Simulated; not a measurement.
Input:

Input:
```yaml
crystal:
  lattice:
    - [0.0, 6.4083778662, 12.2684519547]
    - [5.2215672241, 0.0, 12.2684519547]
    - [5.2215672241, 6.4083778662, 0.0]
  atoms:
    - { symbol: S, position: [0.8840443271, 0.7669620149, 0.7726466629] }
    - { symbol: S, position: [0.7669620149, 0.8840443271, 0.576346995] }
    - { symbol: S, position: [0.576346995, 0.7726466629, 0.7669620149] }
    - { symbol: S, position: [0.7726466629, 0.576346995, 0.8840443271] }
    - { symbol: S, position: [0.3659556729, 0.4830379851, 0.4773533371] }
    - { symbol: S, position: [0.4830379851, 0.3659556729, 0.673653005] }
    - { symbol: S, position: [0.673653005, 0.4773533371, 0.4830379851] }
    - { symbol: S, position: [0.4773533371, 0.673653005, 0.3659556729] }
    - { symbol: S, position: [0.8179430902, 0.9391782956, 0.896805137] }
    - { symbol: S, position: [0.9391782956, 0.8179430902, 0.3460734772] }
    - { symbol: S, position: [0.3460734772, 0.896805137, 0.9391782956] }
    - { symbol: S, position: [0.896805137, 0.3460734772, 0.8179430902] }
    - { symbol: S, position: [0.4320569098, 0.3108217044, 0.353194863] }
    - { symbol: S, position: [0.3108217044, 0.4320569098, 0.9039265228] }
    - { symbol: S, position: [0.9039265228, 0.353194863, 0.3108217044] }
    - { symbol: S, position: [0.353194863, 0.9039265228, 0.4320569098] }
    - { symbol: S, position: [0.0167672644, 0.8855839487, 0.7973517278] }
    - { symbol: S, position: [0.8855839487, 0.0167672644, 0.300297059] }
    - { symbol: S, position: [0.300297059, 0.7973517278, 0.8855839487] }
    - { symbol: S, position: [0.7973517278, 0.300297059, 0.0167672644] }
    - { symbol: S, position: [0.2332327356, 0.3644160513, 0.4526482722] }
    - { symbol: S, position: [0.3644160513, 0.2332327356, 0.949702941] }
    - { symbol: S, position: [0.949702941, 0.4526482722, 0.3644160513] }
    - { symbol: S, position: [0.4526482722, 0.949702941, 0.2332327356] }
    - { symbol: S, position: [0.9503027994, 0.0596145016, 0.6182797085] }
    - { symbol: S, position: [0.0596145016, 0.9503027994, 0.3718029904] }
    - { symbol: S, position: [0.3718029904, 0.6182797085, 0.0596145016] }
    - { symbol: S, position: [0.6182797085, 0.3718029904, 0.9503027994] }
    - { symbol: S, position: [0.2996972006, 0.1903854984, 0.6317202915] }
    - { symbol: S, position: [0.1903854984, 0.2996972006, 0.8781970096] }
    - { symbol: S, position: [0.8781970096, 0.6317202915, 0.1903854984] }
    - { symbol: S, position: [0.6317202915, 0.8781970096, 0.2996972006] }
kpoints:
  mp_grid: { grid: [4, 4, 4] }
hamiltonian:
  xc: r2scan
  dispersion: d4
  pseudopotentials: { kind: paw }
scf:
  occupations: { method: gaussian, width: 0.01 }
relax:
  f_tol: 0.01
  max_steps: 60
  cell: { stress_tol: 0.008 }
output: { eigenvalues: true }
```

Output (shortened):

```
Pseudopotential: S, paw, valence charge 6
Functional definition: r2SCAN
Crystal: 32 atoms, lattice volume = 821.048 Å³
Basis set: ecut = 500 eV, 20897 PW (Γ), exchange–correlation on 432×400×256 points (64 copies of the dense FFT grid, shifted against one another)
Bands: 128, of which v1, the nominal top of the filled ones, is band 96 counted from 1 (95 counted from 0)
Symmetry: 8 space group operations
Space group: Fddd (ITA 70), of the structure as read, at distance tolerance 9.4e-5 Å
k-points: 18 of 64
SCF 1 converged in 7 iterations: F = -28989.209255 eV  dr2 = 4.72e-8
relax step   1: F+E_penalty+E_count = -28989.20925546 eV  Δ(F+E_penalty+E_count) = +0.000e0 eV  max|allowed force component| = 9.475e-3 eV/Å  Δτ_max = 0.0000 Å  P = -0.008 GPa  Ω = 821.048 Å³  (7 SCF iters, dr2 threshold 1.00e-7 eV, accepted)
Crystal: 32 atoms, lattice volume = 818.959 Å³
Basis set: ecut = 500 eV, 20813 PW (Γ), exchange–correlation on 432×400×256 points (64 copies of the dense FFT grid, shifted against one another)
SCF 2 converged in 8 iterations: F = -28989.207658 eV  dr2 = 5.03e-10
relax step   2: F+E_penalty+E_count = -28989.20765832 eV  Δ(F+E_penalty+E_count) = +1.597e-3 eV  max|allowed force component| = 1.378e-2 eV/Å  Δτ_max = 0.0299 Å  P = +0.003 GPa  Ω = 818.959 Å³  energy of the carried Pulay correction = +2.275e-4 eV  (8 SCF …
Crystal: 32 atoms, lattice volume = 819.257 Å³
Basis set: ecut = 500 eV, 20833 PW (Γ), exchange–correlation on 432×400×256 points (64 copies of the dense FFT grid, shifted against one another)
SCF 3 converged in 10 iterations: F = -28989.209936 eV  dr2 = 2.97e-12
relax step   3: F+E_penalty+E_count = -28989.20993590 eV  Δ(F+E_penalty+E_count) = -6.804e-4 eV  max|allowed force component| = 4.949e-3 eV/Å  Δτ_max = 0.0091 Å  P = +0.002 GPa  Ω = 819.257 Å³  energy of the carried Pulay correction = +1.963e-4 eV  (10 SCF iters, accepted)
Crystal: 32 atoms, lattice volume = 819.859 Å³
Basis set: ecut = 500 eV, 20849 PW (Γ), exchange–correlation on 432×400×256 points (64 copies of the dense FFT grid, shifted against one another)
SCF 4 converged in 9 iterations: F = -28989.209909 eV  dr2 = 1.05e-12
relax step   4: F+E_penalty+E_count = -28989.20990859 eV  Δ(F+E_penalty+E_count) = +2.731e-5 eV  max|allowed force component| = 3.845e-3 eV/Å  Δτ_max = 0.0029 Å  P =  0.000 GPa  Ω = 819.859 Å³  energy of the carried Pulay correction = +1.320e-4 eV  (9 SCF iters, accepted)
Crystal: 32 atoms, lattice volume = 819.724 Å³
SCF 5 converged in 8 iterations: F = -28989.209959 eV  dr2 = 1.84e-12
relax step   5: F+E_penalty+E_count = -28989.20995914 eV  Δ(F+E_penalty+E_count) = -5.055e-5 eV  max|allowed force component| = 2.043e-3 eV/Å  Δτ_max = 0.0017 Å  P = -0.001 GPa  Ω = 819.724 Å³  energy of the carried Pulay correction = +1.475e-4 eV  (8 SCF iters, accepted)
Crystal: 32 atoms, lattice volume = 819.724 Å³
SCF 6 converged in 6 iterations: F = -28989.209814 eV  dr2 = 2.52e-12
relax step   6: F+E_penalty+E_count = -28989.20981403 eV  Δ(F+E_penalty+E_count) = +1.451e-4 eV  max|allowed force component| = 2.045e-3 eV/Å  Δτ_max = 0.0000 Å  P = -0.001 GPa  Ω = 819.724 Å³  stress off target by 2.50e-3 GPa  SCF on the basis re-selected at …
SCF converged after 6 iterations
Stability not checked: this state was not tested for a lower state beside it, because too few of the mixer's solves of this state at the end of the SCF gave a …
Free energy (F): -28989.209814 eV
Harris-Foulkes:  -28989.209814 eV  (|F-HF|=7.28e-12)
Internal energy: -28989.209814 eV  (E = F + TS)
E sigma→0 (E₀):  -28989.209814 eV
Fermi energy:    3.924378 eV
--- Per-component energies (eV) ---
  E_band       = -733.075575
  E_kinetic    = 3384.586378
  E_local      = -5717.324159  (includes V_loc(G=0)·N_el)
  E_nonlocal   = 919.586781
  E_hartree    = 1847.355996
  E_xc         = -2909.860047
  E_vxc        = -3001.557763  (∫ρ·V_xc dr)
  E_paw        = -19501.975852  (= ΣΔE_a)
  E_vpaw       = -162.985458  (= ΣTr[D̂ρ^β])
  E_aug_tail   = 0.000030  (compensation charges beyond the density's cutoff)
  E_vtau       = 149.906628  (kinetic-family band-sum trace: ∫τ·v_τ [+ j·A + Jᵃ·Aᵃ] dr)
  E_ewald      = -7004.862784
  E_disp       = -3.203621  (pairwise vdW)
  E_core_change = -3.512536  (= ΣΔE_core)
  E_smearing   =  0.000000  (= −TS)
  E_closure    = 0.000000  (closes the sum)
  Σ components = -28989.209814   (vs F -28989.209814, Δ=0.00e0)
--- Forces (eV/Å), atoms counted from 1 ---
  atom   1  S     -0.00204510    -0.00171557    -0.00045255
  atom   2  S      0.00204510     0.00171557    -0.00045255
  atom   3  S     -0.00204510     0.00171557     0.00045255
  atom   4  S      0.00204510    -0.00171557     0.00045255
  atom   5  S      0.00204510     0.00171557     0.00045255
  atom   6  S     -0.00204510    -0.00171557     0.00045255
  atom   7  S      0.00204510    -0.00171557    -0.00045255
  atom   8  S     -0.00204510     0.00171557    -0.00045255
  atom   9  S      0.00095757     0.00117482     0.00144106
  atom  10  S     -0.00095757    -0.00117482     0.00144106
  atom  11  S      0.00095757    -0.00117482    -0.00144106
  atom  12  S     -0.00095757     0.00117482    -0.00144106
  atom  13  S     -0.00095757    -0.00117482    -0.00144106
  atom  14  S      0.00095757     0.00117482    -0.00144106
  atom  15  S     -0.00095757     0.00117482     0.00144106
  atom  16  S      0.00095757    -0.00117482     0.00144106
  atom  17  S     -0.00058860     0.00019060    -0.00026565
  atom  18  S      0.00058860    -0.00019060    -0.00026565
  atom  19  S     -0.00058860    -0.00019060     0.00026565
  atom  20  S      0.00058860     0.00019060     0.00026565
  atom  21  S      0.00058860    -0.00019060     0.00026565
  atom  22  S     -0.00058860     0.00019060     0.00026565
  atom  23  S      0.00058860     0.00019060    -0.00026565
  atom  24  S     -0.00058860    -0.00019060    -0.00026565
  atom  25  S      0.00096448     0.00030758     0.00003446
  atom  26  S     -0.00096448    -0.00030758     0.00003446
  atom  27  S      0.00096448    -0.00030758    -0.00003446
  atom  28  S     -0.00096448     0.00030758    -0.00003446
  atom  29  S     -0.00096448    -0.00030758    -0.00003446
  atom  30  S      0.00096448     0.00030758    -0.00003446
  atom  31  S     -0.00096448     0.00030758     0.00003446
  atom  32  S      0.00096448    -0.00030758     0.00003446
  max |Σ_I F_I| component: 3.58e-18 eV/Å
--- Stress (GPa, compression-positive) ---
        0.001440       0.000000       0.000000
        0.000000      -0.001553       0.000000
        0.000000       0.000000      -0.002502
  P = ⅓ Tr σ = -0.0009 GPa (-0.009 kbar)
--- Band table (eV; the first three rows and the last of 18) ---
  k-point 0: bands = ["-14.4948", "-14.3118", "-14.3063", "-14.2874", "-13.6085", "-13.5216", "-13.5108", "-13.4788", "-13.4472", "-13.4418", "-13.4316", "-13.3864", "-11.2881", "-11.2716", "-11.2662", "-11.2536", "-11.2359", "-11.2288", "-11.2203", …
  k-point 1: bands = ["-14.4620", "-14.3298", "-14.3108", "-14.2864", "-13.5873", "-13.5566", "-13.5078", "-13.4658", "-13.4623", "-13.4469", "-13.4297", "-13.4025", "-11.3055", "-11.2850", "-11.2541", "-11.2458", "-11.2256", "-11.2202", "-11.2131", …
  k-point 2: bands = ["-14.4022", "-14.3604", "-14.3371", "-14.2785", "-13.6032", "-13.5112", "-13.5009", "-13.4866", "-13.4780", "-13.4650", "-13.4364", "-13.4092", "-11.3213", "-11.2940", "-11.2427", "-11.2382", "-11.2211", "-11.2128", "-11.2040", …
  k-point 17: bands = ["-14.4258", "-14.4258", "-14.2822", "-14.2822", "-13.5166", "-13.5166", "-13.4996", "-13.4996", "-13.4507", "-13.4507", "-13.4390", "-13.4390", "-11.2828", "-11.2828", "-11.2489", "-11.2489", "-11.2401", "-11.2401", "-11.2148", …
--- Relaxed structure (5 steps of the walk, 4 accepted, 1 SCFs on fresh bases) ---
  F+E_penalty+E_count = -28989.20981403 eV   max|allowed force component| = 2.045e-3 eV/Å   (the final SCF, on the basis selected at the relaxed cell)
  cell:  # Å, volume = 819.7238 Å³
    - [0.0, 6.396819914761148, 12.2711055915919]
    - [5.2214335397872045, -1.0809887600973433e-18, 12.2711055915919]
    - [5.2214335397872045, 6.396819914761148, -5.646502484092919e-19]
  atoms:
    - { symbol: S, position: [0.8840084041815255, 0.7663061921664049, 0.7729693450857509] }
    - { symbol: S, position: [0.766306192166405, 0.8840084041815254, 0.5767160585663185] }
    - { symbol: S, position: [0.5767160585663188, 0.772969345085751, 0.7663061921664048] }
    - { symbol: S, position: [0.7729693450857511, 0.5767160585663187, 0.8840084041815254] }
    - { symbol: S, position: [0.36599159581847457, 0.4836938078335952, 0.477030654914249] }
    - { symbol: S, position: [0.48369380783359506, 0.36599159581847474, 0.6732839414336814] }
    - { symbol: S, position: [0.6732839414336813, 0.4770306549142492, 0.48369380783359506] }
    - { symbol: S, position: [0.477030654914249, 0.6732839414336814, 0.3659915958184746] }
    - { symbol: S, position: [0.8182556115674511, 0.9381880232461006, 0.8973535550600383] }
    - { symbol: S, position: [0.9381880232461012, 0.8182556115674505, 0.3462028101264102] }
    - { symbol: S, position: [0.3462028101264103, 0.8973535550600378, 0.9381880232461011] }
    - { symbol: S, position: [0.8973535550600383, 0.34620281012640974, 0.8182556115674511] }
    - { symbol: S, position: [0.4317443884325491, 0.311811976753899, 0.3526464449399618] }
    - { symbol: S, position: [0.3118119767538988, 0.43174438843254925, 0.9037971898735901] }
    - { symbol: S, position: [0.9037971898735901, 0.35264644493996183, 0.31181197675389893] }
    - { symbol: S, position: [0.35264644493996167, 0.9037971898735903, 0.43174438843254936] }
    - { symbol: S, position: [0.017096607757491222, 0.8845800758885745, 0.7978551906455995] }
    - { symbol: S, position: [0.8845800758885745, 0.017096607757491222, 0.3004681257083348] }
    - { symbol: S, position: [0.3004681257083348, 0.7978551906455995, 0.8845800758885745] }
    - { symbol: S, position: [0.7978551906455995, 0.3004681257083348, 0.017096607757491222] }
    - { symbol: S, position: [0.2329033922425089, 0.36541992411142554, 0.45214480935440043] }
    - { symbol: S, position: [0.3654199241114256, 0.23290339224250883, 0.9495318742916654] }
    - { symbol: S, position: [0.9495318742916652, 0.4521448093544002, 0.36541992411142565] }
    - { symbol: S, position: [0.45214480935440027, 0.9495318742916652, 0.232903392242509] }
    - { symbol: S, position: [0.9501867164721437, 0.05901823677825513, 0.6187311635249221] }
    - { symbol: S, position: [0.05901823677825507, 0.9501867164721438, 0.3720638832246791] }
    - { symbol: S, position: [0.37206388322467904, 0.6187311635249222, 0.05901823677825513] }
    - { symbol: S, position: [0.6187311635249221, 0.3720638832246791, 0.9501867164721437] }
    - { symbol: S, position: [0.2998132835278564, 0.19098176322174487, 0.6312688364750778] }
    - { symbol: S, position: [0.19098176322174482, 0.29981328352785647, 0.8779361167753208] }
    - { symbol: S, position: [0.877936116775321, 0.6312688364750778, 0.19098176322174487] }
    - { symbol: S, position: [0.6312688364750778, 0.877936116775321, 0.2998132835278563] }
```

Cost: around 30 core-minutes (rough) on shared cores.

The cell was relaxed with r²SCAN+D4 under the symmetry of its start.

Potentials: the later of the program's two PAW sets.

The program is a plane-wave DFT code.
